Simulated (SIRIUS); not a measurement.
A self-consistent single point of GaAs (F-43m, 2 atoms in the cell; from Materials Project mp-2534, lattice scaled a little).

```yaml
crystal:
  lattice:
    - [0.00000, 2.89205, 2.89205]
    - [2.89205, 0.00000, 2.89205]
    - [2.89205, 2.89205, 0.00000]
  atoms:
    - { symbol: Ga, position: [0.00000, 0.00000, 0.00000] }
    - { symbol: As, position: [0.25000, 0.25000, 0.25000] }
```

Method: LDA (PW92), GBRV LDA ultrasoft pseudopotentials (plane waves; SIRIUS 7.12.0).

SIRIUS settings:

- parameters.ngridk: 10 10 10
- parameters.xc_functionals: [XC_LDA_X, XC_LDA_C_PW]
- parameters.gk_cutoff: 6.325 1/bohr
- parameters.pw_cutoff: 14.143 1/bohr
- parameters.smearing: fermi_dirac
- parameters.smearing_width: 0.00367493 Ha
- potentials: GBRV LDA ultrasoft pseudopotentials
- parameters.electronic_structure_method: pseudopotential
- parameters.num_bands: 16
- parameters.num_mag_dims: 0
- parameters.num_dft_iter: 100
- parameters.energy_tol: 1e-07 Ha
- parameters.density_tol: 1e-06
- mixer.type: anderson
- mixer.beta: 0.7
- mixer.use_hartree: false

Results:

| Property | Value |
|---|---|
| Number of valence electrons | 24 |
| Number of bands | 16 |
| Number of k-points after the program's reduction | 47 |
| Number of plane waves (most at a k-point) | 1411 |
| Number of SCF iterations | 26 |
| FFT grid | 40 × 40 × 40 |
| Free energy E − TS | -6188.4275 eV |
| Fermi level (on the code's own zero) | 6.36 eV |
| Pressure | -5.78 GPa |

Stress (GPa, positive for compression):
```
-5.78   0.00   0.00
 0.00  -5.78   0.00
 0.00   0.00  -5.78
```

The structure comes from a collection of computed structures, made at another level of theory; the collection holds predicted forms beside known ones. Its lattice was then scaled.

Cost on one core: roughly 40 core-seconds.
